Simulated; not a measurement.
V3Ge:
```
CELL_PARAMETERS angstrom
      0.00000     3.00733     3.00733
      3.00733     0.00000     3.00733
      3.00733     3.00733     0.00000
ATOMIC_POSITIONS crystal
  Ge 0.00000 0.00000 0.00000
  V  0.50000 0.50000 0.50000
  V  0.25000 0.25000 0.25000
  V  0.75000 0.75000 0.75000
```
The run is spin-polarised.

This is the r²SCAN-relaxed structure.

Question: All from plane-wave PAW r²SCAN, unless another level is named. Estimate the Bader charges.

Answer: Ge -1.27, V +0.23 to +0.52 e.

Space group Fm-3m. A made-up cell: these elements were put on the sites of a structure type; neither database checked (COD, Materials Project) lists it. COD files the formula under space group No. 223, so this cell is another polymorph or a model. Whether it is the stable phase at ambient conditions was not checked. The r²SCAN relaxation kept the symmetry of its start, as lowered by the spin order; whether a distortion lowers the energy is not shown. The final state is antiferromagnetic, chosen from 2 collinear starts compared on coarse meshes (ties went to the first, and starts can fall back to one state), not a proven ground state. The program gave a warning on the electronic state, which may not be the lowest.

Potentials: the later of the program's two PAW sets.
